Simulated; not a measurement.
## Calculated with an electronic-structure code: ThS2, relaxation

The input file (plane waves):

```yaml
crystal:
  lattice:
    - [7.315299, 0.0, 0.0]
    - [0.0, 4.3014, 0.0]
    - [0.0, 0.0, 8.672258]
  atoms:
    - { symbol: Th, position: [0.24745, 0.25, 0.11982] }
    - { symbol: Th, position: [0.25255, 0.75, 0.61982] }
    - { symbol: Th, position: [0.74745, 0.25, 0.38018] }
    - { symbol: Th, position: [0.75255, 0.75, 0.88018] }
    - { symbol: S, position: [0.8597, 0.25, 0.0698] }
    - { symbol: S, position: [0.6403, 0.75, 0.5698] }
    - { symbol: S, position: [0.3597, 0.25, 0.4302] }
    - { symbol: S, position: [0.1403, 0.75, 0.9302] }
    - { symbol: S, position: [0.9703, 0.25, 0.6662] }
    - { symbol: S, position: [0.5297, 0.75, 0.1662] }
    - { symbol: S, position: [0.4703, 0.25, 0.8338] }
    - { symbol: S, position: [0.0297, 0.75, 0.3338] }
  symmetry: { tolerance: 0.0003 }
kpoints:
  mp_grid: { grid: [4, 6, 3], shift: [0, 0, 0] }
magnetization:
  spin_polarized: false
scf:
  occupations: { method: cold, width: 0.0886 }
  lower_state_search: "off"
hamiltonian:
  pseudopotentials: { kind: paw }
  xc: r2scan
basis:
  ecutwfc: 500
  fft_grid_basis: typed
relax:
  max_steps: 80
  cell: { p_target: 0.0 }
output:
  forces: true
  stress: true
  eigenvalues: true
  bader: true
  populations: true
  elf: true
  write_potential: true
  volumetric_format: npy
  dos:
    e_range: [-12, 8]
    de: 0.05
    projected: { site_lists: { S: [S], Th: [Th] } }
  write_density: true
checkpoint:
  read: saved_state
```

The command:

```bash
dft run input.yaml --threads 2 --pin off --max-ram 2560MiB --backend cpu --events-out ev --progress --plain --runs-dir out
```

Origin of the cell: a database entry, scaled a little.

The saved state is a converged single point of the same cell.

Steps («new basis» is an SCF on plane waves selected anew at the same cell):

```
step  ΔF (meV/atom)  max force component (eV/Å)  P (GPa)  volume (Å³)  SCF iterations   step was
   1            0.0                       0.109    -0.80       272.88               5   accepted
   2            0.3                       0.078     1.49       267.88               5   rejected
   3           -1.0                       0.038    -0.03       271.21               8   accepted
   4           -1.2                       0.021     0.09       271.36               6   accepted
   5           -1.3                       0.006     0.00       271.60               5   accepted
   6           -1.2                       0.006     0.00       271.60               4  new basis
```

Step 1, with forces in eV/Å:

```xyz
12
Lattice="7.315 0.000 0.000 0.000 4.301 0.000 0.000 0.000 8.672" Properties=species:S:1:pos:R:3:forces:R:3 pbc="T T T" step=1
Th    1.810    1.075    1.039    0.051    0.000   -0.109
Th    1.847    3.226    5.375   -0.051    0.000   -0.109
Th    5.468    1.075    3.297    0.051    0.000    0.109
Th    5.505    3.226    7.633   -0.051    0.000    0.109
S     6.289    1.075    0.605    0.007    0.000   -0.028
S     4.684    3.226    4.941   -0.007    0.000   -0.028
S     2.631    1.075    3.731    0.007    0.000    0.028
S     1.026    3.226    8.067   -0.007    0.000    0.028
S     7.098    1.075    5.777    0.037    0.000   -0.089
S     3.875    3.226    1.441   -0.037    0.000   -0.089
S     3.440    1.075    7.231    0.037    0.000    0.089
S     0.217    3.226    2.895   -0.037    0.000    0.089
```

Step 3, with forces in eV/Å:

```xyz
12
Lattice="7.298 0.000 0.000 0.000 4.296 0.000 0.000 0.000 8.650" Properties=species:S:1:pos:R:3:forces:R:3 pbc="T T T" step=3
Th    1.813    1.074    1.025    0.032    0.000   -0.038
Th    1.836    3.222    5.350   -0.032    0.000   -0.038
Th    5.462    1.074    3.300    0.032    0.000    0.038
Th    5.484    3.222    7.625   -0.032    0.000    0.038
S     6.276    1.074    0.606    0.007    0.000    0.007
S     4.670    3.222    4.931   -0.007    0.000    0.007
S     2.628    1.074    3.719    0.007    0.000   -0.007
S     1.021    3.222    8.044   -0.007    0.000   -0.007
S     7.086    1.074    5.756    0.023    0.000   -0.033
S     3.860    3.222    1.431   -0.023    0.000   -0.033
S     3.437    1.074    7.219    0.023    0.000    0.033
S     0.212    3.222    2.894   -0.023    0.000    0.033
```

Step 4, with forces in eV/Å:

```xyz
12
Lattice="7.290 0.000 0.000 0.000 4.305 0.000 0.000 0.000 8.645" Properties=species:S:1:pos:R:3:forces:R:3 pbc="T T T" step=4
Th    1.818    1.076    1.008    0.019    0.000   -0.008
Th    1.827    3.229    5.330   -0.019    0.000   -0.008
Th    5.463    1.076    3.315    0.019    0.000    0.008
Th    5.472    3.229    7.638   -0.019    0.000    0.008
S     6.272    1.076    0.617    0.002    0.000   -0.014
S     4.664    3.229    4.940   -0.002    0.000   -0.014
S     2.627    1.076    3.705    0.002    0.000    0.014
S     1.018    3.229    8.028   -0.002    0.000    0.014
S     7.095    1.076    5.749   -0.021    0.000   -0.017
S     3.841    3.229    1.426    0.021    0.000   -0.017
S     3.450    1.076    7.219   -0.021    0.000    0.017
S     0.196    3.229    2.896    0.021    0.000    0.017
```

Step 6, with forces in eV/Å:

```xyz
12
Lattice="7.288 0.000 0.000 0.000 4.309 0.000 0.000 0.000 8.649" Properties=species:S:1:pos:R:3:forces:R:3 pbc="T T T" step=6
Th    1.822    1.077    1.007   -0.006    0.000   -0.001
Th    1.822    3.232    5.331    0.006    0.000   -0.001
Th    5.466    1.077    3.318   -0.006    0.000    0.001
Th    5.465    3.232    7.642    0.006    0.000    0.001
S     6.272    1.077    0.616   -0.001    0.000    0.000
S     4.660    3.232    4.940    0.001    0.000    0.000
S     2.628    1.077    3.709   -0.001    0.000    0.000
S     1.016    3.232    8.033    0.001    0.000    0.000
S     7.089    1.077    5.750   -0.001    0.000   -0.003
S     3.843    3.232    1.425    0.001    0.000   -0.003
S     3.445    1.077    7.224   -0.001    0.000    0.003
S     0.199    3.232    2.899    0.001    0.000    0.003
```

```yaml
Free_energy_lowered_by: 1.2 meV/atom
Volume_change: -0.47 %
Final_pressure: 0.00 GPa
Relaxation_steps_listed: 6
```

Caveats: no spin-orbit coupling, though heavy elements are present; the relaxation held the start's symmetry, so the end may be a saddle point.

It ran for 320 s of wall time on 2 CPU thread(s) of a shared host, from a saved density.
